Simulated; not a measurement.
MoN (NiAs type, space group No. 194), a = 2.8151 Å, b = 2.8151 Å, c = 5.6067 Å, α = 90.00°, β = 90.00°, γ = 120.00°.

Relaxed with LDA.

Question: Decompose the optical modes at the zone centre into irreducible representations, and say which are infrared and Raman allowed.

Answer: Point group 6/mmm: Γ_opt = A2u + B1g + B2u + E1u + E2g + E2u. Infrared: A2u, E1u. Raman: E2g.

Question: Assign frequencies (DFPT, the unnamed program at the LDA level (PAW)).

Answer: E2u 165, B2u 335, A2u 406, E1u 489, E2g 541, B1g 651 cm⁻¹.

Subscripts of B labels follow the axes of the standard setting.

Space group P6_3/mmc (NiAs type). The workflow started from a Materials Project entry (that database holds measured and hypothetical structures alike); the Crystallography Open Database copy checked does not list it. COD files the formula under space group No. 186, so this cell is another polymorph or a model. Its standing as an ambient phase is unchecked. Symmetry was held in the LDA relaxation; of distortions, only those at the zone centre were tested. No spin polarisation was allowed. As this level gives no gap, phonon frequencies hold no LO–TO term and depend on the k-mesh and smearing (Fermi–Dirac, 0.1 eV here).

Potentials: the later of the program's two PAW sets.
